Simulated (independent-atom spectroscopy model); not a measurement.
X-ray reflectivity of Ru / WO₃ / ZrO₂ / Si

Calculated: specular X-ray reflectivity by Parratt recursion with Névot-Croce roughness and Henke factors; no beam divergence or background; θ is the grazing angle of incidence, not 2θ. Photon energy 8047.8 eV; layers from the top.

```tsv
layer	density (g/cm³)	thickness (nm)	roughness of its top (nm)
Ru	11.29	6.8	0.63
WO₃	6.93	9.13	0.13
ZrO₂	5.47	1.98	0.47
Si	2.33	substrate	0.36
```

```csv
θ (°),log₁₀ R
0.1,-0.02
0.15,-0.02
0.2,-0.03
0.25,-0.05
0.3,-0.07
0.35,-0.11
0.4,-0.26
0.45,-0.48
0.5,-0.58
0.55,-0.77
0.6,-1.15
0.65,-1.63
0.7,-1.92
0.75,-2.21
0.8,-2.94
0.85,-2.91
0.9,-2.41
0.95,-2.33
1,-2.46
1.05,-2.63
1.1,-2.67
1.15,-2.69
1.2,-2.86
1.25,-3.28
1.3,-4.16
1.35,-4.76
1.4,-4.28
1.45,-4.45
1.5,-4.17
1.55,-3.69
1.6,-3.48
1.65,-3.49
1.7,-3.69
1.75,-4.04
1.8,-4.32
1.85,-4.32
1.9,-4.35
1.95,-4.52
2,-4.64
2.05,-4.58
```

The reflectivity stays below one half from 0.45° on. Away from its ends the grid shows 4 minima deeper than 0.02 in log₁₀ R, and log₁₀ R is -4.6 at 2.05°.
